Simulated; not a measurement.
The start is a database structure of Na2Te (Materials Project). The cell and all atomic positions are relaxed at zero pressure with r2SCAN (plane waves to 500 eV, PAW, scalar-relativistic). First-step values are on the input's coarse k-mesh.

Input (later rounds restart from its end on a renewed k-mesh):
Input:
```yaml
crystal:
  lattice:
    - [0, 3.63298, 3.63298]
    - [3.63298, 0, 3.63298]
    - [3.63298, 3.63298, 0]
  atoms:
    - { symbol: Na, position: [0.25, 0.25, 0.25] }
    - { symbol: Na, position: [0.75, 0.75, 0.75] }
    - { symbol: Te, position: [0, 0, 0] }
basis: { ecutwfc: 500, ecutrho_ratio: 4, xc_grid: 4, fft_grid_basis: typed }
kpoints: { mp_grid: { grid: [6, 6, 6] } }
hamiltonian:
  xc: r2scan
  dispersion: none
  pseudopotentials: { kind: paw }
scf: { occupations: { method: fermi_dirac, width: 0.05 } }
relax: { f_tol: 0.01, max_steps: 100, cell: { stress_tol: 0.02 } }
output: { forces: true, stress: true }
```

Q: How much energy is released per atom?

A: Under 1 meV/atom.

Q: What does it relax into? Give the structure.

A: 
```cif
data_Na8Te4
_chemical_formula_sum 'Na8 Te4'
_space_group_name_H-M_alt 'Fm-3m'
_space_group_IT_number 225
_space_group_name_Hall '-F 4 2 3'
_cell_length_a 7.27865
_cell_length_b 7.27865
_cell_length_c 7.27865
_cell_angle_alpha 90.000
_cell_angle_beta 90.000
_cell_angle_gamma 90.000
loop_
_atom_site_label
_atom_site_type_symbol
_atom_site_symmetry_multiplicity
_atom_site_Wyckoff_symbol
_atom_site_fract_x
_atom_site_fract_y
_atom_site_fract_z
_atom_site_occupancy
Na1 Na 8 c 0.25000 0.25000 0.25000 1
Te1 Te 4 a 0.00000 0.00000 0.00000 1
```
(The calculation used a cell of 3 atoms; values per cell refer to that cell.)

The space group stays Fm-3m (No. 225) (the run could not lower it); the end is anti-fluorite type, with 3 atoms in the primitive cell. Final values are on a 8×8×8 k-mesh of the relaxed cell. No spin polarisation in the result.

The run could not lose the symmetry of its start; a randomly shaken copy of 3 atoms returns to this structure.

All atoms sit on sites fixed by symmetry, so only the cell could relax.
